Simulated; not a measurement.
MgSe (zinc blende, space group No. 216) is relaxed with PBE (plane waves, PAW). What lattice parameters of the conventional cell result?

a = 5.995 Å.

Is it a metal or does it have a gap at this level?

A gap of 2.54 eV, direct.

Space group F-43m (zinc blende). The workflow started from a Materials Project entry (that database holds measured and hypothetical structures alike); the Crystallography Open Database copy checked does not list it. COD files the formula under space group No. 225, so this cell is another polymorph or a model. Whether it is the stable phase at ambient conditions was not checked. The PBE relaxation kept the symmetry of its start; whether a distortion lowers the energy is not shown. Scalar-relativistic: spin–orbit coupling is off unless named, which matters more the heavier the elements.

Potentials: the later of the program's two PAW sets.
